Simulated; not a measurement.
BP in space group P6_422 (No. 181; B on 3c, P on 3d) under volume change, plane-wave PAW r²SCAN, shape and atoms relaxed at each volume.

```json
[
 {"V (Å³/atom)": "9.877", "E − E(relaxed) (meV/atom)": "56.6", "P (GPa)": "20.07", "gap on the k-mesh (eV)": "0.00"},
 {"V (Å³/atom)": "10.203", "E − E(relaxed) (meV/atom)": "23.9", "P (GPa)": "12.36", "gap on the k-mesh (eV)": "0.00"},
 {"V (Å³/atom)": "10.529", "E − E(relaxed) (meV/atom)": "5.7", "P (GPa)": "5.72", "gap on the k-mesh (eV)": "0.11"},
 {"V (Å³/atom)": "10.854", "E − E(relaxed) (meV/atom)": "0.0", "P (GPa)": "0.00", "gap on the k-mesh (eV)": "0.23"},
 {"V (Å³/atom)": "11.180", "E − E(relaxed) (meV/atom)": "5.1", "P (GPa)": "-4.94", "gap on the k-mesh (eV)": "0.34"},
 {"V (Å³/atom)": "11.505", "E − E(relaxed) (meV/atom)": "19.6", "P (GPa)": "-9.19", "gap on the k-mesh (eV)": "0.44"},
 {"V (Å³/atom)": "11.831", "E − E(relaxed) (meV/atom)": "42.1", "P (GPa)": "-12.86", "gap on the k-mesh (eV)": "0.53"}
]
```

### Question
What does a third-order Birch–Murnaghan fit give for V₀, B₀ and B′?

### Answer
V₀ = 10.85 Å³/atom, B₀ = 177 GPa, B′ = 3.9.

The start of the workflow was typed in or built on a structure type; neither database checked (COD, Materials Project) lists it. It is not the phase usual at ambient conditions (space group No. 216). The r²SCAN relaxation kept the symmetry of its start; its stability against distortions is not shown here.

Potentials: the later of the program's two PAW sets.
